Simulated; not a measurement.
ZnSiP2:
```cif
data_P4Si2Zn2
_chemical_formula_sum 'Zn2 Si2 P4'
_space_group_name_H-M_alt 'P 1'
_space_group_IT_number 1
_cell_length_a 6.45026
_cell_length_b 6.45026
_cell_length_c 6.45026
_cell_angle_alpha 130.968
_cell_angle_beta 130.968
_cell_angle_gamma 71.865
loop_
_space_group_symop_operation_xyz
  'x, y, z'
loop_
_atom_site_label
_atom_site_type_symbol
_atom_site_fract_x
_atom_site_fract_y
_atom_site_fract_z
_atom_site_occupancy
Zn1 Zn 0.75000 0.25000 0.50000 1
Zn2 Zn 0.00000 0.00000 0.00000 1
Si1 Si 0.25000 0.75000 0.50000 1
Si2 Si 0.50000 0.50000 0.00000 1
P1 P 0.13954 0.12500 0.51454 1
P2 P 0.61046 0.62500 0.48546 1
P3 P 0.37500 0.86046 0.98546 1
P4 P 0.87500 0.38954 0.01454 1
```

Relaxed with PBEsol.

**Question.** Give the optical modes at the zone centre with their infrared activity from DFPT, plane-wave PAW PBEsol.

**Answer.** Transverse frequencies, without the LO–TO term; a row sums one degenerate level.

```csv
ω (cm⁻¹),degeneracy,IR ((D/Å)²/amu),activity,symmetry
100,2,0.00,IR-inactive,E
130,1,0.00,IR-inactive,B1
143,1,0.00,IR-inactive,B2
179,2,0.76,IR,E
256,2,1.74,IR,E
322,1,0.00,IR-inactive,A2
323,1,0.00,IR-inactive,B1
328,2,3.97,IR,E
332,1,0.00,IR-inactive,A1
344,1,6.69,IR,B2
378,1,0.00,IR-inactive,A2
454,2,3.83,IR,E
460,1,0.00,IR-inactive,B1
482,2,28.57,IR,E
483,1,13.97,IR,B2
```

**Question.** How high does the top mode go among those that the LO–TO term moves?

**Answer.** 503 cm⁻¹ for q along x, 503 cm⁻¹ for q along y, 503 cm⁻¹ for q along z.

Space group I-42d (chalcopyrite). Symmetry was held in the PBEsol relaxation; of distortions, only those at the zone centre were tested.

Potentials: the later of the program's two PAW sets.
